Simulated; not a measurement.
PRu:
Space group Pm-3m (No. 221); a = 2.9154 Å, b = 2.9154 Å, c = 2.9154 Å, α = 90.00°, β = 90.00°, γ = 90.00°

| atom | site | symmetry | x | y | z |
|---|---|---|---|---|---|
| Ru | 1a | m-3m | 0.0000 | 0.0000 | 0.0000 |
| P | 1b | m-3m | 0.5000 | 0.5000 | 0.5000 |

Relaxed with PBEsol.

Problem. Decompose the optical modes at the zone centre into irreducible representations, and say which are infrared and Raman allowed.

Solution. Point group m-3m: Γ_opt = T1u. Infrared: T1u. Raman: none.

Problem. Assign frequencies (DFPT, PBEsol in a plane-wave PAW code).

Solution. T1u 180 cm⁻¹.

The cell is a constructed one: a structure type filled with these elements; neither database checked (COD, Materials Project) lists it. Whether it is the stable phase at ambient conditions was not checked. The PBEsol relaxation kept the symmetry of its start; its stability against distortions is not shown here. The run is not spin-polarised. As this level gives no gap, phonon frequencies hold no LO–TO term and depend on the k-mesh and smearing (Fermi–Dirac, 0.1 eV here).

Potentials: the earlier of the program's two PAW sets. The files were generated under PBE; for other functionals the program regenerates the frozen cores, and for LDA and PBEsol the local potential too.
